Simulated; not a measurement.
With LDA in a plane-wave PAW code, ZrO₂ in the tetragonal phase (P4_2/nmc; Zr on 2a, O on 4d) relaxes to a = 3.558 Å, c = 5.113 Å. Its formation energy from the elements is -3.61 eV/atom, with no fitted shifts.

It is gapped at this level: 3.99 eV (indirect). The valence maximum lies at A and the conduction minimum at Γ. The electron mass is 0.55, 0.55, 2.1 mₑ (principal values).

An equation-of-state fit gives a bulk modulus of 203 GPa.

This is a known high-temperature phase of the composition, computed here at zero pressure and temperature. Symmetry was held in the LDA relaxation; whether a distortion lowers the energy is not shown. No spin polarisation was allowed. The references are the lowest solids computed at this level, not always the standard phases (solids in place of the gases). Scalar-relativistic: spin–orbit coupling is off unless named, which matters more the heavier the elements.

Potentials: the earlier of the program's two PAW sets. The files were generated under PBE; for other functionals the program regenerates the frozen cores, and for LDA and PBEsol the local potential too.
